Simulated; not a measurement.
TaS2 (CdI2 type, space group No. 164) under volume change, the unnamed program at the LDA level (PAW), shape and atoms relaxed at each volume.

```
V (Å³/atom)  E − E(relaxed) (meV/atom)  P (GPa)
-----------  -------------------------  -------
16.280                               ?        ?
16.816                            11.9     3.93
17.353                               ?        ?
17.890                             0.0     0.01
18.426                             2.1    -1.17
18.963                             7.2    -1.88
19.500                            14.1    -2.20
```

### Question
Some entries are withheld; supply them.

### Answer

- 16.280, E − E(relaxed) (meV/atom): 29.7
- 16.280, P (GPa): 6.86
- 17.353, E − E(relaxed) (meV/atom): 2.7
- 17.353, P (GPa): 1.63

### Question
What does a third-order Birch–Murnaghan fit give for V₀, B₀ and B′?

### Answer
V₀ = 17.89 Å³/atom, B₀ = 44.7 GPa, B′ = 11.3.

Space group P-3m1 (CdI2 type). Symmetry was held in the LDA relaxation. The run is not spin-polarised. The volume moved by -17 % from the start of the relaxation. A crystal of weakly bound layers computed without a dispersion correction: the cell and the soft elastic constants depend strongly on that. Scalar-relativistic: spin–orbit coupling is off unless named, which matters more the heavier the elements.

Potentials: the later of the program's two PAW sets.
